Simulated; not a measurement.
Bulk modulus and its pressure derivative give the pressure that a small compression needs; a soft, simple solid makes a sensitive pressure gauge, a stiff one a good anvil or seat.

MgO serves as the reference. Hydrostatic compression by 3 % of the volume (V₀/V = 1.0309), no change of phase.

Where the numbers come from: B₀, B₀′: LDA, Birch–Murnaghan fit of energy against volume; volume per atom: LDA, relaxed cell.

Runs started from generated or typed cells of the structure named: MgO. Not checked to be the ambient phase: GeF4 (I-43m, cI10). No claim is made that these are known or stable phases: Ge (P6₃/mmc, hP4). Over 15 meV/atom above the lowest phase of their formula at hand: Ge (P6₃/mmc, hP4) (16 meV/atom, LDA). GeF4 is a molecular crystal, held together by weak forces between molecules that LDA does not describe properly; without a dispersion term its modulus and volume are rough, and LDA tends to bind such solids too tightly. Spin–orbit coupling is left out unless named.

Working rules: linear estimate = B₀ × compression; P = (B₀/B₀′)[(V₀/V)^B₀′ − 1]; modulus under load = B₀ + B₀′P; relative pressure = P/P_ref.

| crystal | B₀ (GPa) | B₀′ | V (Å³/atom) | linear estimate (GPa) | Murnaghan pressure (GPa) | modulus there (GPa) | pressure (relative) |
|---|---|---|---|---|---|---|---|
| GeF4 (I-43m, cI10) | 17.1 | 7.1 | 13.81 | 0.51 | 0.5809 | 21.2 | 0.104 |
| MgO (rock salt), reference | 172 | 4.2 | 8.99 | 5.2 | 5.584 | 195 | 1.00 |
| PbClF (P4/nmm) | 63.1 | 6.8 | 18.99 | 1.9 | 2.133 | 77.6 | 0.65 |
| Ge (P6₃/mmc, hP4) | 72.1 | 4.8 | 22.17 | 2.2 | 2.363 | 83.4 | 0.42 |

Problem. One entry in the column «pressure (relative)» was worked out wrongly. Which, and what should it be?

Solution. The row of PbClF shows 0.65. From its own inputs, relative pressure: 2.133/5.584 = 0.38. The other rows agree with the rules.

With the correction: In order of relative pressure, highest first: MgO (1.00 ± 0.10), Ge (P6₃/mmc, hP4) (0.42 ± 0.042) ≈ PbClF (0.38 ± 0.038), GeF4 (I-43m, cI10) (0.104 ± 0.010). The ± follows from allowances picked for this note (B₀ 10 %, B₀′ 0.4), carried to first order and added in quadrature, each row's own inputs moving alone; ≈ joins neighbours closer than their two ± added in quadrature.

B₀′ is the least certain number of such a fit, often by half a unit. Where several phases of a formula are at hand, those over 0.1 eV/atom above the lowest were not drawn (by r²SCAN where it compared them, else by the largest value; a layered or molecular lowest phase counts only with a dispersion term); other phases could lie lower still. Rows are perfect crystals in the structures named, stable or not; films, defects and interfaces will differ. The rows are a sample and no shortlist: familiar crystals first, some related and some not, whatever their agreement with measurement; tables with many equal figures were not kept. Limits of the draw: B₀′ of 2 to 8; no unfamiliar magnets, and cubic perovskites only if shown or known to be stable. As a rule kept out of such tables: 4f compounds, open-shell compounds run without a Hubbard term, cells found unstable in the tests at hand, cells close to a higher symmetry, and runs set to a pressure or over 12 % in volume from the crystal's fullest run.
